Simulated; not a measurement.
The relaxed structure here is a generated cell of In2Se3: the first start was made by placing the elements on the sites of a structure type, and the end was not matched to a known phase here, so it may be hypothetical.

The end point of a relaxation of In$_{2}$Se$_{3}$. Space group P4/mbm (No. 127). These are r2SCAN (plane waves to 500 eV, PAW, scalar-relativistic) values and carry that method's errors.

```cif
data_In4Se6
_chemical_formula_sum 'Se6 In4'
_space_group_name_H-M_alt 'P 1'
_space_group_IT_number 1
_cell_length_a 7.88846
_cell_length_b 7.88846
_cell_length_c 3.71052
_cell_angle_alpha 90.000
_cell_angle_beta 90.000
_cell_angle_gamma 90.000
loop_
_space_group_symop_operation_xyz
  'x, y, z'
loop_
_atom_site_label
_atom_site_type_symbol
_atom_site_fract_x
_atom_site_fract_y
_atom_site_fract_z
_atom_site_occupancy
Se1 Se 0.00000 0.00000 0.00000 1
Se2 Se 0.50000 0.50000 0.00000 1
Se3 Se 0.14066 0.64066 0.50000 1
Se4 Se 0.64066 0.85934 0.50000 1
Se5 Se 0.35934 0.14066 0.50000 1
Se6 Se 0.85934 0.35934 0.50000 1
In1 In 0.32775 0.82775 0.00000 1
In2 In 0.82775 0.67225 0.00000 1
In3 In 0.17225 0.32775 0.00000 1
In4 In 0.67225 0.17225 0.00000 1
```

For In2Se3, the volume per atom comes out as 23.09 Å³. The band gap comes out as zero (metallic), the density of states at the Fermi level is about 0.51 states/eV/atom (0.05 eV Fermi–Dirac broadening, 6×6×13 k-mesh) and the shortest distances is In–Se 2.79 Å; Se–Se 3.14 Å. The k-mesh is 6×6×13.

Band energies at high-symmetry points (eV from the Fermi level; labels of this space group; no spin-orbit coupling), from −5 eV up to 5.0 eV:

| point | energies |
|---|---|
| Γ | -4.19 -3.34 -3.34 -2.52 -2.26 -1.93 -1.72 -1.28 -1.28 -0.93 -0.84 -0.84 -0.49 -0.49 -0.03 0.45 1.49 2.40 2.40 2.90 3.40 |
| X | -4.83 -4.83 -4.02 -4.02 -2.64 -2.64 -1.79 -1.79 -1.56 -1.56 -0.74 -0.74 -0.54 -0.54 0.27 0.27 1.08 1.08 1.90 1.90 4.64 4.64 |
| M | -4.47 -4.47 -2.46 -2.46 -2.07 -2.07 -1.52 -1.52 -1.17 -1.17 0.24 0.24 0.40 0.40 1.70 1.70 1.93 1.93 3.54 3.54 4.97 4.97 |
| Z | -4.76 -3.74 -3.46 -3.44 -3.44 -3.44 -3.44 -3.09 -1.69 -1.05 -0.85 -0.85 -0.67 -0.67 0.21 1.34 1.34 2.25 3.17 3.24 3.37 3.93 4.87 4.87 |
| R | -4.57 -4.57 -3.22 -3.22 -2.89 -2.89 -2.02 -2.02 -1.95 -1.95 -1.46 -1.46 -0.65 -0.65 -0.47 -0.47 1.08 1.08 3.86 3.86 4.12 4.12 |
| A | -4.65 -4.65 -4.08 -4.08 -3.89 -3.89 -2.89 -2.89 -2.02 -2.02 -1.61 -1.61 -1.47 -1.47 -1.24 -1.24 -0.59 -0.59 0.90 0.90 3.65 3.65 3.87 3.87 |

No spin polarisation in the result.

The run could not lose the symmetry of its start, so the end can be a saddle point.
